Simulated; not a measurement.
# AcSb (WC-type structure)

Level of theory: DFT, PBE, scalar-relativistic, no spin polarisation; plane waves to 600 eV with PAW datasets, 8×8×8 k-mesh, Gaussian smearing of 0.05 eV. The datasets are the program's generated set soft_2.

```
CELL_PARAMETERS angstrom
4.63864 0.00000 0.00000
-2.31932 4.01718 0.00000
0.00000 0.00000 4.25972
ATOMIC_POSITIONS crystal
Ac 0.00000 0.00000 0.00000
Sb 0.66667 0.33333 0.50000
```

The structure was built from a prototype; whether the compound forms in it isn't claimed.

The cell above was scaled in volume, and shape and atoms were relaxed at each volume within its symmetry. Energies are counted from the cell above.

The cell is relaxed to zero pressure at this level.

| V (Å³/atom) | ΔE (meV/atom) | P from the stress (GPa) |
| --- | --- | --- |
| 37.505 | 18.08 | 2.81 |
| 38.101 | 9.28 | 1.94 |
| 38.895 | 2.21 | 0.91 |
| 39.688 | 0.00 | -0.02 |
| 40.482 | 2.18 | -0.83 |
| 41.276 | 8.30 | -1.62 |
| 42.466 | 24.12 | -2.61 |
| 43.657 | 46.89 | -3.49 |

Problem. Do the energies and the pressures agree? Compare −ΔE/ΔV between neighbouring points (1 meV/Å³ = 0.1602 GPa) with the mean of their pressures.

Solution. 
```csv
interval (Å³/atom),−ΔE/ΔV (GPa),mean P (GPa)
37.51 to 38.10,2.4,2.4
38.10 to 38.89,1.4,1.4
38.89 to 39.69,0.4,0.4
39.69 to 40.48,-0.4,-0.4
40.48 to 41.28,-1.2,-1.2
41.28 to 42.47,-2.1,-2.1
42.47 to 43.66,-3.1,-3.0
```
They differ by 0.02 GPa at most.

Problem. What do the two routes give for V0, B0 and B0′?

Solution. A third-order Birch–Murnaghan fit of the energies: V0 = 39.68 Å³/atom, B0 = 44 GPa, B0′ = 4.0. A polynomial of P in ln V, with B = −dP/d ln V at P = 0: V0 = 39.67 Å³/atom, B0 = 44 GPa, B0′ = 4.3.

B0·V0 = 44.3 GPa × 39.68 Å³ = 10.96 eV/atom sets the scale: near the minimum ΔE ≈ ½ B0 V0 x², with x = V/V0 − 1, and a pressure of 0.4 GPa squeezes the volume by about 1 %. At the ends of the curve: x = −5.5 % predicts 16.4 meV/atom and the run gives 18.1; x = +10.0 % predicts 55.1 meV/atom and the run gives 46.9. The curve is steeper than the parabola on the compressed side and flatter on the expanded side: the bulk modulus rises with pressure.

Spin–orbit coupling, which matters for such heavy elements, is left out. The run is a metal.

Wall times with 2 atoms in the input, where recorded: PBE fixed-volume relaxation (7 runs), 18 to 29 s each; PBE single point, 52 s. They ran on 2 threads of Arm Neoverse V1. Launch command: `dft run input.yaml --threads 2 --pin off --max-ram 3072MiB --backend cpu --events-out ev --progress --plain --runs-dir out`. Each time covers all that its run computed. The hosts were shared, so the times are rough. The program was a development build.
